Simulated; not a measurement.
NiTe2:
```cif
data_NiTe2
_chemical_formula_sum 'Ni1 Te2'
_space_group_name_H-M_alt 'P 1'
_space_group_IT_number 1
_cell_length_a 3.84703
_cell_length_b 3.84703
_cell_length_c 5.32154
_cell_angle_alpha 90.000
_cell_angle_beta 90.000
_cell_angle_gamma 120.000
loop_
_space_group_symop_operation_xyz
  'x, y, z'
loop_
_atom_site_label
_atom_site_type_symbol
_atom_site_fract_x
_atom_site_fract_y
_atom_site_fract_z
_atom_site_occupancy
Ni1 Ni 0.00000 0.00000 0.00000 1
Te1 Te 0.33333 0.66667 0.24481 1
Te2 Te 0.66667 0.33333 0.75519 1
```

Relaxed with r²SCAN+D4 (plane waves, PAW). Indices refer to the conventional cell of P-3m1, a = b = 3.847 Å, c = 5.322 Å, α = β = 90.00°, γ = 120.00°.

Task: Simulate the powder diffraction pattern (neutron, λ = 1.5401 Å; lines above 1 %) up to 2θ = 90°.

Result: Simulated powder pattern, neutron, λ = 1.5401 Å (kinematic, ideal powder, no thermal factors, coherent scattering alone; the 30 strongest lines at most, above 1 %, up to 2θ = 90°):

```tsv
2θ (°)	d (Å)	I/Imax (%)	hkl
16.64	5.322	32	(0001)
26.73	3.332	6.9	(1 0 -1 0)
31.65	2.824	100	(0 1 -1 1)
43.48	2.079	72	(0 1 -1 2)+(1 0 -1 2)
47.20	1.924	58	(1 1 -2 0)
50.39	1.809	25	(1 1 -2 1)
51.46	1.774	2.9	(0003)
55.07	1.666	1.9	(2 0 -2 0)
57.94	1.590	35	(2 0 -2 1)
58.92	1.566	36	(1 0 -1 3)+(0 1 -1 3)
66.10	1.412	37	(2 0 -2 2)+(0 2 -2 2)
70.73	1.330	10	(0004)
72.39	1.304	11	(1 1 -2 3)
75.40	1.259	2.4	(2 1 -3 0)
77.11	1.236	2.6	(1 0 -1 4)+(0 1 -1 4)
77.87	1.225	47	(1 2 -3 1)
78.71	1.214	25	(0 2 -2 3)+(2 0 -2 3)
85.15	1.138	54	(1 2 -3 2)+(2 1 -3 2)
87.80	1.111	24	(3 0 -3 0)
89.46	1.094	48	(1 1 -2 4)
```

The workflow started from an entry of the Crystallography Open Database (COD). Its standing as an ambient phase is unchecked. Symmetry was held in the r²SCAN+D4 relaxation; whether a distortion lowers the energy is not shown. The workflow began spin-polarised and lost its moments. The cell computed holds one magnetic atom, so no antiferromagnetic order was within reach. Spin–orbit coupling is left out wherever it is not named.

Potentials: the later of the program's two PAW sets.
